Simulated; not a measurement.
ZnO (wurtzite, space group No. 186) under volume change, the unnamed program at the PBEsol level (PAW), shape and atoms relaxed at each volume.

```csv
V (Å³/atom),E − E(relaxed) (meV/atom),P (GPa),gap on the k-mesh (eV)
10.717,51.3,16.88,0.83
11.070,21.5,10.31,0.79
11.423,5.1,4.74,0.75
11.776,0.0,0.02,0.70
12.130,4.5,-3.99,0.66
12.483,17.1,-7.40,0.62
12.836,36.7,-10.31,0.58
```

Question: What does a third-order Birch–Murnaghan fit give for V₀, B₀ and B′?

Answer: V₀ = 11.78 Å³/atom, B₀ = 145 GPa, B′ = 4.4.

Question: How does the gap respond to pressure near equilibrium?

Answer: dE_g/d ln V ≈ -1.4 eV, so dE_g/dP = −(dE_g/d ln V)/B₀ ≈ 9.5 meV/GPa (for the gap sampled on this mesh).

Space group P6_3mc (wurtzite). The PBEsol relaxation kept the symmetry of its start.

Potentials: the later of the program's two PAW sets.
